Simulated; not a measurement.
Relaxed candidate structures of TaRu:

**A**
```
CELL_PARAMETERS angstrom
     -1.55836     1.55836     3.79939
      1.55836    -1.55836     3.79939
      1.55836     1.55836    -3.79939
ATOMIC_POSITIONS crystal
  Ru 0.47518 0.47518 0.00000
  Ta 0.14725 0.14725 0.00000
```

**B**
```cif
data_RuTa
_chemical_formula_sum 'Ta1 Ru1'
_space_group_name_H-M_alt 'P 1'
_space_group_IT_number 1
_cell_length_a 3.13964
_cell_length_b 3.13964
_cell_length_c 3.13964
_cell_angle_alpha 90.000
_cell_angle_beta 90.000
_cell_angle_gamma 90.000
loop_
_space_group_symop_operation_xyz
  'x, y, z'
loop_
_atom_site_label
_atom_site_type_symbol
_atom_site_fract_x
_atom_site_fract_y
_atom_site_fract_z
_atom_site_occupancy
Ta1 Ta 0.50000 0.50000 0.50000 1
Ru1 Ru 0.00000 0.00000 0.00000 1
```

**C**
```
TaRu
1.0
    5.02435     0.00000     0.00000
    0.00000     5.02435     0.00000
    0.00000     0.00000     5.02435
Ru Ta
4 4
Cartesian
  4.29568   4.29568   4.29568
  1.78350   3.24085   0.72867
  0.72867   1.78350   3.24085
  3.24085   0.72867   1.78350
  0.77907   0.77907   0.77907
  3.29125   1.73310   4.24528
  4.24528   3.29125   1.73310
  1.73310   4.24528   3.29125
```

**D**
```
TaRu
1.0
    3.02549     0.00000     0.00000
    0.00000     3.02549     0.00000
    0.00000     0.00000     6.78242
Ta Ru
2 2
Direct
  0.50000   0.50000   0.00000
  0.50000   0.50000   0.50000
  0.00000   0.00000   0.23806
  0.00000   0.00000   0.76194
```

Problem. Rank these by energy per atom (lowest first), as PBEsol (plane waves to 420 eV, PAW, scalar-relativistic) gives it.

Solution. D (reference), B (+0.04 eV/atom), C (+0.17 eV/atom), A (+0.71 eV/atom)

The lowest structure calculated, P2/m, mP8, is not among these; it lies 0.03 eV/atom below the lowest of them. Each run could gain symmetry but not lose that of its start, so entries can be saddle points. From databases, or of a type measured for this composition: Pm-3m, cP2, CsCl type. D is a generated cell: the database's tetragonal phase (P4/mmm, tP2) doubled along c, with the Ru atoms slightly displaced along c. The others are generated cells (placed on structure types, drawn at random, substituted or restacked) that were not matched to a known phase here. The real structure of this composition may not be among these. Energies are at zero temperature and pressure, without zero-point motion. The runs use different k-meshes, so differences are rounded accordingly. No spin polarisation in the result.
